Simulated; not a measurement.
Computed with an electronic-structure code, not measured. Plane-wave DFT: an element X is put into a periodic supercell of the crystal below and the atoms relax. X is one of the candidates, and is told by the neutral defect's formation energy over the elements (uncorrected), its moments where the run had spin, and its relaxed neighbours, eight at most.

```
cell
1.0
     4.3468    0.0000    0.0000
    -2.1734    3.7644    0.0000
     0.0000    0.0000   11.7236
I La P
2 2 1
Direct
  0.6667 0.3333 0.6810
  0.3333 0.6667 0.3190
  0.3333 0.6667 0.8629
  0.6667 0.3333 0.1371
  0.0000 0.0000 0.0000
```

host atoms in supercell: 20
functional: PBE
wave cutoff: 420 eV
k mesh: 3, 3, 2
k shift: 0, 0, 0.5 mesh steps
gaussian smearing: 0.05 eV
start displacement: 0 angstrom
electrons started on: no chosen atoms
candidate elements: C, Fe, Cu, Se, Nb, In
found formation energy: 3.098 eV
found largest move from host sites: 0.515 angstrom

```csv
supercell vector,supercell times a (host cell vectors),supercell times b (host cell vectors),supercell times c (host cell vectors)
A,0,-2,0
B,2,2,0
C,0,0,1
```

| change element | change kind | change place a (host cell vectors) | change place b (host cell vectors) | change place c (host cell vectors) |
| --- | --- | --- | --- | --- |
| X | on La | 0.3333 | -0.3333 | 0.8629 |

```
found neighbour element  found neighbour distance (angstrom)
                      P                                 2.62
                      P                                 2.62
                      P                                 2.62
                      I                                3.188
                      I                                3.188
                      I                                3.188
                     La                                3.625
                     La                                3.625
```

Question: Which element is X?

Answer: Nb.

Caveats: the atoms kept the symmetry of the start, so a distorted state could lie lower; the supercell is small.

Wall time of the runs: PBE single point (20 atoms), 4 s; PBE cell relaxation (5 atoms), 17 s; PBE relaxation (20 atoms), 45 s. They ran on 8 threads of Intel Xeon 6975P-C (Granite Rapids). Launch command: `dft run input.yaml --threads 8 --pin off --max-ram 14336MiB --backend cpu --events-out ev --progress --plain --runs-dir out`. The times give a sense of scale, and aren't a controlled comparison. The machines were shared, so the times are rough. The program was a development build.
